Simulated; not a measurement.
**AlB2-type AcPb₂**

Level of theory: DFT, PBE, scalar-relativistic, no spin polarisation; plane waves to 600 eV with PAW datasets, Γ-centred 8×8×8 mesh, 0.05 eV Gaussian smearing; PAW files: the program's generated set soft_2.

```xyz
3
Lattice="5.3070 0.0000 0.0000 -2.6535 4.5960 0.0000 0.0000 0.0000 4.4534" Properties=species:S:1:pos:R:3 pbc="T T T"
Ac    0.0000    0.0000    0.0000
Pb    0.0000    3.0640    2.2267
Pb    2.6535    1.5320    2.2267
```

The start was a prototype's sites filled with these elements, not a measured cell.

Path: Γ–M–K–Γ–A–L–H–A | L–M | H–K, with Γ = (0.000, 0.000, 0.000), M = (0.500, 0.000, 0.000), K = (0.333, 0.333, 0.000), A = (0.000, 0.000, 0.500), L = (0.500, 0.000, 0.500), H = (0.333, 0.333, 0.500) in reciprocal vectors of the calculation's cell.

Levels between -5 and 3 eV from the Fermi level at the path's named points:
| point | below E_F (eV) | above E_F (eV) |
| --- | --- | --- |
| Γ | -2.20 -2.20 -0.26 -0.25 | 1.51 1.51 1.55 2.60 2.60 |
| M | -2.32 -2.29 -0.46 | 1.21 1.65 1.78 2.44 2.55 2.93 |
| K | -4.12 | 0.17 0.17 0.80 0.80 0.86 |
| A | -3.93 -1.25 -1.25 -0.40 -0.40 | 0.94 1.14 1.14 |
| L | -2.91 -2.04 -1.70 -0.31 | 2.25 2.52 2.76 |
| H | -2.58 -1.69 -1.69 | 0.54 0.54 1.22 |

Q: By these bands, is it a metal or an insulator, and if it has a gap, where are the band edges on this path?

A: A metal: bands cross the Fermi level.

The calculation's cell holds 49 valence electrons, an odd number. Without magnetic order each band takes two, so one stays part-filled and the crystal must be a metal.

No spin–orbit coupling, a notable omission for heavy elements.

Cost: the PBE single point behind this (3 atoms in its input) needed 58 s (wall time) on 2 threads (processor not recorded). The program was a development build.
